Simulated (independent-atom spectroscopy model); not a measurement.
## LaSiNi: X-ray fluorescence

Material: LaSiNi, density 6.126 g/cm³ (from a DFT-relaxed cell). Calculated with the Sherman equation for a thick sample under monochromatic light: primary fluorescence only, ideal detector. Only a fixed set of main lines is modelled (Kα, Kβ; from Sc Lℓ, Lη, Lα, Lβ1-4,6,15, Lγ1-3; from Gd Mα and Mβ, which are rough), and Siegbahn partners within 80 eV are merged at their weighted mean. Lines under 1 keV or 0.3 % are left out.

Conditions: 17.479 keV photons, incidence 60°, take-off 40° from the surface.

```
energy (keV)  assignment  relative intensity  depth (μm)
       4.121       La Lℓ                0.72         2.5
       4.529       La Lη                0.38         3.1
       4.649    La Lα1,2                24.7         3.3
       5.042      La Lβ1                17.5         4.0
       5.062      La Lβ4                 3.9         4.1
       5.143      La Lβ3                 6.2         4.2
       5.384   La Lβ2,15                 5.7         4.7
       5.792      La Lγ1                 1.9         2.7
       6.069    La Lγ2,3                 1.3         2.3
       7.472    Ni Kα1,2               100.0         3.4
       8.265    Ni Kβ1,3                17.1         4.2
```

The depth is the 1/e sampling depth of each line in this geometry.

Q: How do the shares of the listed intensity compare with the atomic fractions?

A: Ni: 65.3 % of the intensity, 33.3 % of the atoms; La: 34.7 % of the intensity, 33.3 % of the atoms. Excitation, fluorescence yield and absorption in the matrix differ from line to line. No peak is listed for Si (not excited, outside the range or under the cut).
